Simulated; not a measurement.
An input:

Input:
```yaml
crystal:
  lattice:
    - [0.0, 2.52088, 2.52088]
    - [2.52088, 0.0, 2.52088]
    - [2.52088, 2.52088, 0.0]
  atoms:
    - { symbol: Ir, position: [0.0, 0.0, 0.0] }
    - { symbol: Nb, position: [0.5, 0.5, 0.5] }
kpoints:
  mp_grid: { grid: [11, 11, 11] }
basis: { xc_grid: 2 }
hamiltonian:
  xc: pbe
  pseudopotentials: { kind: paw }
scf:
  occupations: { method: gaussian, width: 0.1 }
relax:
  f_tol: 0.02
  max_steps: 150
  cell: {}
output: { eigenvalues: true }
```

Question: How many symmetry operations and irreducible k-points will the run report?

Answer: 48 operations, 56 of 1331 k-points.

Question: With a cutoff of 420 eV, how many plane waves at Γ in the starting cell, before it relaxes?

Answer: 609.

It took about 11 core-seconds (a rough figure) on shared server cores.

Space group Fm-3m (rock salt). The start of the workflow was typed in or built on a structure type; neither database checked (COD, Materials Project) lists it. COD files the formula under space group No. 123. Whether it is the stable phase at ambient conditions was not checked. The PBE relaxation kept the symmetry of its start; whether a distortion lowers the energy is not shown. The run is not spin-polarised. Spin–orbit coupling is left out wherever it is not named.

Potentials: the later of the program's two PAW sets.

The program is a plane-wave DFT code.
